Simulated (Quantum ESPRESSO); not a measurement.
Field gradients of Sr2ZnMoO6 from a PBE PAW density (pw.x of a modified build of Quantum ESPRESSO, JTH datasets) with the all-electron reconstruction of Petrilli and co-workers. The input of pw.x:

```
&CONTROL
  calculation = 'scf'
  prefix = 'x'
  pseudo_dir = './pseudo'
  outdir = './out'
  tprnfor = .true.
/
&SYSTEM
  ibrav = 0
  nat = 10
  ntyp = 4
  ecutwfc = 45
  ecutrho = 180
  occupations = 'fixed'
  nbnd = 45
/
&ELECTRONS
  conv_thr = 1e-11
/
ATOMIC_SPECIES
Sr 87.620 Sr.GGA_PBE-JTH.UPF
Zn 65.380 Zn.GGA_PBE-JTH.UPF
Mo 95.950 Mo.GGA_PBE-JTH.UPF
O 15.999 O.GGA_PBE-JTH.UPF
CELL_PARAMETERS angstrom
    0.000000000000     4.023240000000     4.023240000000
    4.023240000000     0.000000000000     4.023240000000
    4.023240000000     4.023240000000     0.000000000000
ATOMIC_POSITIONS crystal
Sr     0.250000000000     0.250000000000     0.250000000000
Sr     0.750000000000     0.750000000000     0.750000000000
Zn     0.500000000000     0.500000000000     0.500000000000
Mo     0.000000000000     0.000000000000     0.000000000000
O      0.758980000000     0.241020000000     0.758980000000
O      0.241020000000     0.758980000000     0.241020000000
O      0.758980000000     0.241020000000     0.241020000000
O      0.241020000000     0.758980000000     0.758980000000
O      0.758980000000     0.758980000000     0.241020000000
O      0.241020000000     0.241020000000     0.758980000000
K_POINTS automatic
5 5 5 0 0 0
```
The geometry is a computed Materials Project entry, not a measured one. It is Sr2ZnMoO6 in Fm-3m; whether this form has been observed was not checked. Stability against distortions was not tested. Forces on the atoms reach 0.48 eV/Å at this level. The run has no spin polarisation.

Vzz is the sum of three terms, each taken along its main axis: the smooth valence density, the ions (nucleus and frozen core) with the augmentation charges of all other spheres, and the all-electron minus smooth density in the atom's own sphere. The split hangs on the datasets.  Cores are frozen. Against all-electron runs on small test molecules, this scheme's |Vzz| missed by −2 to +6 % on O.

| site | smooth valence density | ions and other spheres | own sphere | Vzz (a.u.) |
|---|---|---|---|---|
| O (atoms 5, 6, 7, 8, 9, 10) | -0.325 | 0.393 | ? | ? |

Q: Fill in the missing entries.

A: 
- O (atoms 5, 6, 7, 8, 9, 10), own sphere: 0.164
- O (atoms 5, 6, 7, 8, 9, 10), Vzz (a.u.): 0.231
